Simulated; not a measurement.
A starting guess for LaBi:

```
CELL_PARAMETERS angstrom
      0.00000     3.28250     3.28250
      3.28250     0.00000     3.28250
      3.28250     3.28250     0.00000
ATOMIC_POSITIONS crystal
  La 0.00000 0.00000 0.00000
  Bi 0.50000 0.50000 0.50000
```

Task: What pressure does the unnamed program at the r²SCAN level (PAW) find here?

Result: 2.4 GPa.

Task: Cell and atoms are relaxed under the start's symmetry. What changes?

Result: The volume grows by 4.5 % and the energy changes by -12 meV/atom; space group Fm-3m. Structure at the end of this first relaxation, on a coarse k-mesh:
```
CELL_PARAMETERS angstrom
      0.00000     3.33082     3.33082
      3.33082     0.00000     3.33082
      3.33082     3.33082     0.00000
ATOMIC_POSITIONS crystal
  La 0.00000 0.00000 0.00000
  Bi 0.50000 0.50000 0.50000
```

The workflow started from an entry of the Crystallography Open Database (COD). Its standing as an ambient phase is unchecked. Symmetry was held in the r²SCAN relaxation; its stability against distortions is not shown here. Scalar-relativistic: spin–orbit coupling is off unless named, which matters more the heavier the elements.

Potentials: the later of the program's two PAW sets.
